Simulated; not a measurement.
NaI (rock salt, Fm-3m) under volume change, LDA (plane waves, PAW), scaled uniformly.

```
V (Å³/atom)  E − E(relaxed) (meV/atom)  P (GPa)  gap on the k-mesh (eV)
-----------  -------------------------  -------  ----------------------
27.901                            19.3     2.46                    3.95
28.821                             8.1     1.49                    3.83
29.741                             1.9     0.68                    3.72
30.661                             0.0     0.00                    3.62
31.580                             1.7    -0.57                    3.53
32.500                             6.4    -1.05                    3.45
33.420                            13.6    -1.46                    3.37
```

What does a third-order Birch–Murnaghan fit give for V₀, B₀ and B′?

V₀ = 30.66 Å³/atom, B₀ = 20.8 GPa, B′ = 4.8.

How does the gap respond to pressure near equilibrium?

dE_g/d ln V ≈ -3.2 eV, so dE_g/dP = −(dE_g/d ln V)/B₀ ≈ 150 meV/GPa (for the gap sampled on this mesh).

The cell was relaxed with LDA under the symmetry of its start; phonons on a q-mesh show no instability. Spin–orbit coupling is left out wherever it is not named.

Potentials: the later of the program's two PAW sets.
